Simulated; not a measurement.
Input file for the unnamed code:

Unnamed-code input:
```yaml
crystal:
  lattice:
    - [3.2524418774, 0.0, 0.0]
    - [-1.6262209387, 2.8166972902, 0.0]
    - [0.0, 0.0, 7.4512]
  atoms:
    - { symbol: Ti, position: [0.2802, 0.0, 0.3333333333] }
    - { symbol: Ti, position: [0.0, 0.2802, 0.6666666667] }
    - { symbol: Ti, position: [0.7198, 0.7198, 0.0] }
    - { symbol: C, position: [0.5111, 0.0, 0.8333333333] }
    - { symbol: C, position: [0.0, 0.5111, 0.1666666667] }
    - { symbol: C, position: [0.4889, 0.4889, 0.5] }
kpoints:
  mp_grid: { grid: [8, 8, 4] }
basis: { xc_grid: 2 }
hamiltonian:
  xc: pbe
  pseudopotentials: { paw: { folder: ./paw }, kind: paw }
scf:
  occupations: { method: gaussian, width: 0.05 }
relax:
  f_tol: 0.02
  max_steps: 150
  cell: {}
output: { eigenvalues: true }
```

Output (shortened):

```
Relaxation: its limit of steps is 150 (relax.max_steps)
Pseudopotentials: kind: paw
Pseudopotential: Ti, paw, valence charge 12
Pseudopotential: C, paw, valence charge 4
Functional definition: PBE
Crystal: 6 atoms, lattice volume = 68.262 Å³
Basis set: ecut = 420 eV, 1369 PW (Γ), exchange–correlation on 48×48×100 points (8 copies of the dense FFT grid, shifted against one another)
Bands: 30, of which v1, the nominal top of the filled ones, is band 24 counted from 1 (23 counted from 0)
Symmetry: 6 space group operations
Space group: P3121 (ITA 152), of the structure as read, at distance tolerance 4.1e-5 Å
k-points: 35 of 256 (time reversal used)
Initial density: superposition of atomic densities (chi_scale 0.1, normalization cell, long waves kept (reshape's long-wave potential 0.00 eV rms))
Initial wavefunctions: pseudopotential atomic-orbital guess
Eigensolver: davidson
Functional: x = pbe(κ = 0.804, μ = 0.2195149727645171), c = pbe(β = 0.06672455060314922)
all-band conjugate gradients solve this SCF's bands
SCF 1 converged in 8 iterations: F = -8251.172087 eV  dr2 = 8.45e-8
relax step   1: F+E_penalty+E_count = -8251.17208713 eV  Δ(F+E_penalty+E_count) = +0.000e0 eV  max|allowed force component| = 6.064e0 eV/Å  Δτ_max = 0.0000 Å  P = +8.894 GPa  Ω = 68.262 Å³  (8 SCF iters, dr2 threshold 1.00e-7 eV, accepted)
density extrapolation: transplant  |δρ|_rms = 5.279e-2 e/Å³  SAD shift = 2.013e-1 e/Å³
Crystal: 6 atoms, lattice volume = 63.338 Å³
Basis set: ecut = 420 eV, 1225 PW (Γ), exchange–correlation on 48×48×100 points (8 copies of the dense FFT grid, shifted against one another)
Initial density: handed on by an earlier stage of this run
Initial wavefunctions: those handed on with the density
SCF 2 converged in 7 iterations: F = -8254.360635 eV  dr2 = 6.03e-8
relax step   2: F+E_penalty+E_count = -8254.36063464 eV  Δ(F+E_penalty+E_count) = -3.189e0 eV  max|allowed force component| = 4.426e0 eV/Å  Δτ_max = 0.1792 Å  P = +5.998 GPa  Ω = 63.338 Å³  energy of the carried Pulay correction = +5.209e-3 eV  (7 SCF iters, …
density extrapolation: transplant  |δρ|_rms = 4.921e-2 e/Å³  SAD shift = 1.380e-1 e/Å³
Crystal: 6 atoms, lattice volume = 60.395 Å³
Basis set: ecut = 420 eV, 1189 PW (Γ), exchange–correlation on 48×48×100 points (8 copies of the dense FFT grid, shifted against one another)
SCF 3 converged in 7 iterations: F = -8256.191425 eV  dr2 = 1.93e-8
relax step   3: F+E_penalty+E_count = -8256.19142538 eV  Δ(F+E_penalty+E_count) = -1.831e0 eV  max|allowed force component| = 2.246e0 eV/Å  Δτ_max = 0.2000 Å  P = +6.358 GPa  Ω = 60.395 Å³  energy of the carried Pulay correction = +8.514e-3 eV  (7 SCF iters, …
density extrapolation: transplant  |δρ|_rms = 4.718e-2 e/Å³  SAD shift = 2.601e-1 e/Å³
Crystal: 6 atoms, lattice volume = 61.295 Å³
Basis set: ecut = 420 eV, 1213 PW (Γ), exchange–correlation on 48×48×100 points (8 copies of the dense FFT grid, shifted against one another)
SCF 4 converged in 7 iterations: F = -8256.823205 eV  dr2 = 1.05e-7
relax step   4: F+E_penalty+E_count = -8256.82320461 eV  Δ(F+E_penalty+E_count) = -6.318e-1 eV  max|allowed force component| = 6.429e-3 eV/Å  Δτ_max = 0.1983 Å  P = -1.143 GPa  Ω = 61.295 Å³  energy of the carried Pulay correction = +7.487e-3 eV  (7 SCF …
density extrapolation: transplant  |δρ|_rms = 4.541e-2 e/Å³  SAD shift = 5.807e-3 e/Å³
Crystal: 6 atoms, lattice volume = 61.025 Å³
SCF 5 converged in 4 iterations: F = -8256.824594 eV  dr2 = 2.44e-7
relax step   5: F+E_penalty+E_count = -8256.82459430 eV  Δ(F+E_penalty+E_count) = -1.390e-3 eV  max|allowed force component| = 4.769e-4 eV/Å  Δτ_max = 0.0010 Å  P = -0.047 GPa  Ω = 61.025 Å³  energy of the carried Pulay correction = +7.794e-3 eV  (4 SCF …
Crystal: 6 atoms, lattice volume = 61.025 Å³
Basis set: ecut = 420 eV, 1213 PW (Γ), exchange–correlation on 48×48×108 points (8 copies of the dense FFT grid, shifted against one another)
Initial wavefunctions: pseudopotential atomic-orbital guess (no wavefunctions were taken with the density)
SCF 6 converged in 6 iterations: F = -8256.817771 eV  dr2 = 5.00e-11
relax step   6: F+E_penalty+E_count = -8256.81777136 eV  Δ(F+E_penalty+E_count) = +6.823e-3 eV  max|allowed force component| = 5.006e-4 eV/Å  Δτ_max = 0.0000 Å  P = -0.083 GPa  Ω = 61.025 Å³  stress off target by 1.03e-1 GPa  SCF on the basis re-selected at …
density extrapolation: transplant  |δρ|_rms = 4.557e-2 e/Å³  SAD shift = 4.607e-4 e/Å³
Crystal: 6 atoms, lattice volume = 61.004 Å³
SCF 7 converged in 4 iterations: F = -8256.817808 eV  dr2 = 1.83e-9
relax step   7: F+E_penalty+E_count = -8256.81780830 eV  Δ(F+E_penalty+E_count) = -3.694e-5 eV  max|allowed force component| = 4.381e-5 eV/Å  Δτ_max = 0.0001 Å  P = +0.001 GPa  Ω = 61.004 Å³  energy of the carried Pulay correction = +3.011e-5 eV  (4 SCF …
Crystal: 6 atoms, lattice volume = 61.004 Å³
SCF 8 converged in 4 iterations: F = -8256.817752 eV  dr2 = 1.30e-11
relax step   8: F+E_penalty+E_count = -8256.81775197 eV  Δ(F+E_penalty+E_count) = +5.633e-5 eV  max|allowed force component| = 4.581e-5 eV/Å  Δτ_max = 0.0000 Å  P = +0.000 GPa  Ω = 61.004 Å³  stress off target by 1.81e-3 GPa  SCF on the basis re-selected at …
SCF converged after 4 iterations
Stability not checked: this state was not tested for a lower state beside it, because too few of the mixer's solves of this state at the end of the SCF gave a …
Free energy (F): -8256.817752 eV
Harris-Foulkes:  -8256.817752 eV  (|F-HF|=1.82e-12)
Internal energy: -8256.815815 eV  (E = F + TS)
E sigma→0 (E₀):  -8256.816784 eV
Entropy (-TS):   -0.001937 eV (-0.323 meV/atom)
Fermi energy:    14.613002 eV
--- Per-component energies (eV) ---
  E_band       = -336.815049
  E_kinetic    = 1098.910197
  E_local      = -2489.304996  (includes V_loc(G=0)·N_el)
  E_nonlocal   = 248.563964
  E_hartree    = 979.750524
  E_xc         = -493.859573
  E_vxc        = -616.340343  (∫ρ·V_xc dr)
  E_paw        = -3422.377768  (= ΣΔE_a)
  E_vpaw       = -538.144831  (= ΣTr[D̂ρ^β])
  E_aug_tail   = -0.000171  (compensation charges beyond the density's cutoff)
  E_ewald      = -4178.497991
  E_smearing   = -0.001937  (= −TS)
  E_closure    = 0.000000  (closes the sum)
  Σ components = -8256.817752   (vs F -8256.817752, Δ=0.00e0)
--- Forces (eV/Å), atoms counted from 1 ---
  atom   1  Ti     0.00004581     0.00000000     0.00000000
  atom   2  Ti    -0.00002290     0.00003967     0.00000000
  atom   3  Ti    -0.00002290    -0.00003967     0.00000000
  atom   4  C     -0.00001139     0.00000000     0.00000000
  atom   5  C      0.00000570    -0.00000987     0.00000000
  atom   6  C      0.00000570     0.00000987     0.00000000
  max |Σ_I F_I| component: 0.0 eV/Å
--- Stress (GPa, compression-positive) ---
        0.001409       0.000000       0.000000
        0.000000       0.001409       0.000000
        0.000000       0.000000      -0.001808
  P = ⅓ Tr σ = 0.0003 GPa (0.003 kbar)
  The stress holds the Pulay correction. Without it, at fixed plane waves, as pw.x and ABINIT print it: P = -0.2371 GPa
  The stress includes an estimate of the error left by incomplete SCF convergence (largest component 0.0001 GPa).
--- Band table (eV; the first three rows and the last of 35) ---
  k-point 0: bands = ["-41.9385", "-41.8829", "-41.8829", "-18.3560", "-18.3560", "-18.0148", "-18.0148", "-18.0148", "-18.0148", "-17.9783", "-17.9783", "-17.9770", "2.2214", "4.3982", "4.3982", "10.5053", "10.5053", "12.2353", "12.2353", "12.2353", …
  k-point 1: bands = ["-41.9335", "-41.9015", "-41.8693", "-18.4452", "-18.2321", "-18.0237", "-18.0237", "-18.0118", "-18.0027", "-18.0027", "-17.9816", "-17.9816", "2.3786", "3.5340", "5.2675", "9.3259", "11.8276", "11.8276", "11.8997", "12.9010", …
  k-point 2: bands = ["-41.9200", "-41.9200", "-41.8643", "-18.4776", "-18.1058", "-18.1058", "-18.0269", "-18.0269", "-17.9905", "-17.9905", "-17.9905", "-17.9905", "2.8329", "2.8329", "5.7162", "8.7763", "11.6905", "11.6905", "13.3332", "13.3332", …
  k-point 34: bands = ["-41.8535", "-41.8459", "-41.8459", "-18.3989", "-18.3359", "-18.3359", "-18.2252", "-18.2252", "-18.1522", "-18.1167", "-18.1167", "-18.0685", "5.1066", "5.1066", "5.3787", "9.7634", "10.7230", "10.7230", "11.6163", "11.6343", …
  band table: 30 of 30 bands, residual norms ≤ 1.0e-3 eV
--- Relaxed structure (6 steps of the walk, 6 accepted, 2 SCFs on fresh bases) ---
  F+E_penalty+E_count = -8256.81775197 eV   max|allowed force component| = 4.581e-5 eV/Å   (the final SCF, on the basis selected at the relaxed cell)
to start a new deck from the relaxed geometry:
  cell:  # Å, volume = 61.0044 Å³
    - [3.0678355947090106, 0.0, -1.2585940631658583e-17]
    - [-1.5339177973545053, 2.656823559652144, 8.430981570597295e-19]
    - [-2.883383143157937e-17, -1.4416915715789677e-17, 7.484556703521967]
  atoms:
    - { symbol: Ti, position: [0.3333315459444942, 1.6555555100676264e-18, 0.3333333333333333] }
    - { symbol: Ti, position: [-1.9680948742954938e-17, 0.33333154594449416, 0.6666666666666666] }
    - { symbol: Ti, position: [0.6666684540555059, 0.6666684540555059, -1.6015566431276138e-18] }
    - { symbol: C, position: [0.33333426169965663, 1.6555555100676316e-18, 0.8333333333333333] }
    - { symbol: C, position: [-5.349249451308933e-17, 0.3333342616996565, 0.16666666666666666] }
    - { symbol: C, position: [0.6666657383003434, 0.6666657383003434, 0.5] }
```

Cost: very roughly 40 core-seconds on shared cores.

The start is a made-up cell of space group P3121. The PBE relaxation raised its symmetry to R-3m: rock salt (Fm-3m) but for a slight compression along the threefold axis. Rock-salt TiC is cubic, while the k-mesh used here lacks cubic symmetry. No spin polarisation was allowed.

Potentials: the earlier of the program's two PAW sets.

The unnamed code is a plane-wave DFT program.
